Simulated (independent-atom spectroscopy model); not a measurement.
Calculated: angle-resolved photoelectron peak ratio of a uniform film on a substrate, with effective attenuation lengths from TPP-2M inelastic mean free paths (nominal band gaps) corrected for elastic scattering by the single-scattering albedo, Dirac-Hartree-Slater cross sections, magic-angle geometry in the dipole approximation. Angles are from the surface normal. Film TiSi₂ (3.75 g/cm³) on Al₂O₃ (3.95 g/cm³), photon energy 1253.6 eV, peaks Ti 2p3/2 (film) and O 1s (substrate).

Attenuation lengths: 1.52 nm for the film peak in the film, 1.39 nm for the substrate peak in the film and 1.62 nm in the substrate.

Q: The model is R = R∞·[1 − exp(−d/(L_f cos θ))]/exp(−d/(L_s cos θ)), with L_f and L_s the lengths of the film and substrate peaks in the film, and R∞ = 0.5224 the ratio of the two bulk signals. How thick is the film?

```
emission angle (°)  film/substrate ratio
                 0                  3.86
                10                  4.01
                20                  4.52
                30                  5.62
                40                  8.00
                45                  10.3
                50                  14.1
                55                  21.5
```

A: d = 3.0 nm. At normal emission 1 − exp(−d/L_f) = 0.861 and exp(−d/L_s) = 0.116, which gives R ≈ 3.86.
